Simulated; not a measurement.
Here is the system:

FeNi3:
```
CELL_PARAMETERS angstrom
      3.54370     0.00000     0.00000
      0.00000     3.54370     0.00000
      0.00000     0.00000     3.54370
ATOMIC_POSITIONS crystal
  Fe 0.00000 0.00000 0.00000
  Ni 0.00000 0.50000 0.50000
  Ni 0.50000 0.00000 0.50000
  Ni 0.50000 0.50000 0.00000
```
The run is spin-polarised.

This is the PBE-relaxed structure.

### Question
All from the unnamed program at the PBE level (PAW), unless another level is named. Give the Bader charges.

### Answer
Fe +0.41, Ni -0.14 e.

Space group Pm-3m (Cu3Au type). The PBE relaxation kept the symmetry of its start. The final state is ferromagnetic, chosen from 5 collinear starts compared on coarse meshes (ties went to the first, and starts can fall back to one state), not a proven ground state. Textbook magnetic order: ferromagnetic.

Potentials: the later of the program's two PAW sets.
